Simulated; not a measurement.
GaRu₃C:
```yaml
crystal:
  lattice:
    - [3.97778, 0.00000, 0.00000]
    - [0.00000, 3.97778, 0.00000]
    - [0.00000, 0.00000, 3.97778]
  atoms:
    - { symbol: Ga, position: [0.00000, 0.00000, 0.00000] }
    - { symbol: Ru, position: [0.00000, 0.50000, 0.50000] }
    - { symbol: Ru, position: [0.50000, 0.00000, 0.50000] }
    - { symbol: Ru, position: [0.50000, 0.50000, 0.00000] }
    - { symbol: C, position: [0.50000, 0.50000, 0.50000] }
```

Relaxed with PBEsol. Special points in fractions of this cell's reciprocal vectors: Γ (0.000, 0.000, 0.000); X (0.000, 0.500, 0.000); M (0.500, 0.500, 0.000); R (0.500, 0.500, 0.500).

Problem. List the band energies nearest the Fermi level at these points for plane-wave PAW PBEsol with spin–orbit coupling.

Solution. In eV from the Fermi level; about four levels below and three above (degenerate sets whole), none deeper than 8.9 eV; points with the same levels are listed once.

```tsv
k	below	above
Γ	-0.58 -0.58 -0.58 -0.58	1.38 1.38 1.42 1.42
X	-0.71 -0.71 -0.07 -0.07	1.48 1.48 1.74 1.74
M	-0.66 -0.66 -0.04 -0.04	0.31 0.31 2.05 2.05
R	-0.14 -0.14 -0.14 -0.14	1.11 1.11 1.24 1.24 1.24 1.24
```

Space group Pm-3m (anti-perovskite). The start of the workflow was typed in or built on a structure type; neither database checked (COD, Materials Project) lists it. Whether it is the stable phase at ambient conditions was not checked. Symmetry was held in the PBEsol relaxation; phonons show weakly imaginary modes. No spin polarisation was allowed.

Potentials: the earlier of the program's two PAW sets. The files were generated under PBE; for other functionals the program regenerates the frozen cores, and for LDA and PBEsol the local potential too.
